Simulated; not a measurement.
SiO2 (rutile, P4_2/mnm) at seven volumes, the unnamed program at the PBE level (PAW), shape and atoms relaxed at each. One row is withheld.

```csv
V (Å³/atom),P (GPa),gap on the k-mesh (eV)
7.323,31.34,6.55
7.565,18.94,6.00
7.806,?,?
8.047,-0.02,5.04
8.289,-6.99,4.64
8.530,-12.43,4.30
8.772,-16.43,4.03
```

Task: Fit the shown pressures and predict the withheld one.

Result: P = (3/2)B₀(x^(7/2) − x^(5/2))[1 + (3/4)(B′ − 4)(x − 1)] with x = (V₀/V)^(2/3). Least squares on the six rows gives V₀ = 8.046 Å³/atom, B₀ = 251 GPa, B′ = 6.14. At V = 7.806, x = 1.0204 and P = 8.34 GPa. The run itself gave 8.57 GPa.

Task: Do the same for the gap.

Result: A parabola in y = ln(V/V₀) gives E_g = 5.04 + (-13.9)y + (24)y² eV; at y = -0.0303 that is 5.48 eV. The run gave 5.49 eV.

This is a known high-pressure phase of the composition, computed here at the fixed volumes of the table, under both compression and tension, without thermal motion. The PBE relaxation kept the symmetry of its start; its stability against distortions is not shown here.

Potentials: the later of the program's two PAW sets.
